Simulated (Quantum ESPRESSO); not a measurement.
**How field gradients follow strain in MgPb₂WO₆ (Fm-3m)**

```xyz
10
Lattice="0.0000 4.0426 4.0426 4.0426 0.0000 4.0426 4.0426 4.0426 0.0000" Properties=species:S:1:pos:R:3 pbc="T T T"
Mg     4.0426     4.0426     4.0426
Pb     6.0639     6.0639     6.0639
Pb     2.0213     2.0213     2.0213
W      0.0000     0.0000     0.0000
O      4.0426     6.1457     4.0426
O      4.0426     1.9395     4.0426
O      1.9395     4.0426     4.0426
O      6.1457     4.0426     4.0426
O      4.0426     4.0426     6.1457
O      4.0426     4.0426     1.9395
```
The cell was made here from a computed Materials Project entry: atoms relaxed in the unchanged cell (PBE without dispersion, pw.x of a modified build of Quantum ESPRESSO, symmetry kept). The parent is MgPb2WO6 in Fm-3m; whether this form has been observed was not checked. Stability against distortions was not tested. The run has no spin polarisation.

The last row's change in full: strained by +2 % along the cube axis and by -1 % across it, atoms relaxed (PBE, pw.x of Quantum ESPRESSO); the other rows go along the same path.

Method: field gradients by a PBE PAW density (pw.x of Quantum ESPRESSO, JTH datasets) with the all-electron reconstruction of Petrilli and co-workers, 22.5 Ha, k-mesh 5×5×5 through Γ. Values are those of the named site's first atom. Cores are frozen. Against all-electron runs on small test molecules, this scheme's |Vzz| missed by −2 to +6 % on O. Mg, Pb, W had no test against all-electron runs. Spin–orbit coupling is left out, a limit on Pb, W.

Unchanged cell: Vzz Mg (a.u.) = 0.000, Vzz Pb (a.u.) = 0.000, Vzz W (a.u.) = 0.000, Vzz O2 (a.u.) = -0.055.

**Question.** How do these values move along the path (axial strain (%): -2, +2)?

**Answer.** 
| axial strain (%) | Vzz Mg (a.u.) | Vzz Pb (a.u.) | Vzz W (a.u.) | Vzz O2 (a.u.) |
|---|---|---|---|---|
| -2 | -0.121 | -0.145 | -0.986 | -0.101 |
| 0 | 0.000 | 0.000 | 0.000 | -0.055 |
| +2 | 0.114 | 0.173 | 0.917 | -0.016 |

As single numbers, gradients under 0.02 a.u. lie near what cutoff and mesh leave (some 0.003 a.u. in our sweeps); these rows share cutoff and mesh counts, so their differences are steadier.
